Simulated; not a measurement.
A: Ga₂Au (fluorite type, space group Fm-3m), a = 6.0836 Å, b = 6.0836 Å, c = 6.0836 Å, α = 90.00°, β = 90.00°, γ = 90.00°
B: LaTiO$_{3}$ (cubic perovskite), a = b = c = 3.906 Å, α = β = γ = 90.00°
C: GaAs (space group Pa-3), a = 6.927 Å, b = 6.927 Å, c = 6.927 Å, α = 90.00°, β = 90.00°, γ = 90.00°

Scan: energy against volume (even scaling of the relaxed cell, symmetry kept). All come from one method, each on a k mesh of its own. All were relaxed with their symmetry unable to fall. At this level the bands of GaAs touch or barely overlap. LaTiO3 is run without spin polarisation and with no Hubbard U. Spin-orbit coupling is left out. This is one of several known forms of LaTiO3; the measured ambient cells at hand have space group No. 62. This structure of GaAs comes from the Materials Project and wasn't matched to a measured cell, so whether it has been observed is unchecked; the measured ambient cells at hand have space group No. 216.

Question: Put the candidates in order of bulk modulus (fitted), highest first, for PBEsol (plane waves to 420 eV, PAW, scalar-relativistic).

Answer: B (200 GPa), A (86.9 GPa), C (67.0 GPa)

(Under strain, the slope of the energy per volume gives the stress and its curvature an elastic modulus.)
